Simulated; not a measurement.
Monolayer Ga2OS2 (polar In2Se3 (zinc-blende-like, planes O-Ga-S-Ga-S)-type, P3m1 in the vacuum cell, 5 atoms) under equal strain ε along x and y, atoms relaxed, PBE in a plane-wave PAW code. Strained cells keep size and symmetry, so buckling is not allowed; words on stability below refer to the unstrained layer.

```json
[
 {"ε (%)": "-4", "tension xx (N/m)": "-8.55"},
 {"ε (%)": "-2", "tension xx (N/m)": "-3.87"},
 {"ε (%)": "0", "tension xx (N/m)": "0.00"},
 {"ε (%)": "2", "tension xx (N/m)": "3.12"},
 {"ε (%)": "4", "tension xx (N/m)": "?"}
]
```

Q: Fit the shown tensions and predict the withheld one.

A: A parabola gives σ = 0.01 + 174.9ε + (-975)ε² N/m, whose slope estimates C11 + C12. At ε = 0.04 that is 5.45 N/m. The run itself gave 5.69 N/m.

The layer was typed in or built on a layer type; whether it exists free-standing was not checked. The cell was relaxed with PBE under the symmetry of its start; whether a distortion lowers the energy is not shown.

Potentials: the later of the program's two PAW sets.
